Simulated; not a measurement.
Property card for two-dimensional Cr$_{2}$CO$_{2}$

Cr2CO2:
```yaml
crystal:
  lattice:
    - [2.89376, 0.00000, 0.00000]
    - [-1.44688, 2.50607, 0.00000]
    - [0.00000, 0.00000, 35.00000]
  atoms:
    - { symbol: O, position: [0.33333, 0.66667, 0.43700] }
    - { symbol: Cr, position: [0.66667, 0.33333, 0.46330] }
    - { symbol: C, position: [0.00000, 0.00000, 0.50000] }
    - { symbol: Cr, position: [0.33333, 0.66667, 0.53670] }
    - { symbol: O, position: [0.66667, 0.33333, 0.56300] }
```
The run is spin-polarised; directions of the spins, atom by atom: 0 ↑ ↓ ↑ 0.
Free-standing layer in the xy plane with vacuum along z and no interaction between images.

Method: PBE in a plane-wave PAW code. Lattice and atoms are relaxed at this level; other levels are named.

### Structure

```
Item                                        Result
-------------------------------------  -----------
In-plane lattice                       a = 2.894 Å
Distance between the outermost nuclei       4.41 Å
```

### Electronic structure

```
Item                    Result
--------------------  --------
Electronic character  metallic
Work function          6.21 eV
```

### Magnetism

```
Property                   Value
--------------  ----------------
Magnetic order     ferromagnetic
Net moment      0.80 μB per atom
```

Space group P-3m1 (M2XT2 MXene (fcc sites)-type). The layer was typed in or built on a layer type; whether it exists free-standing was not checked. The PBE relaxation kept the symmetry of its start; its stability against distortions is not shown here. The final state is ferromagnetic, chosen from 4 collinear starts compared on coarse meshes (ties went to the first, and starts can fall back to one state), not a proven ground state. No Hubbard U is applied. The compound may be a true metal, but semilocal functionals without U, or a wrong spin order, can also close a gap.

Potentials: the later of the program's two PAW sets.
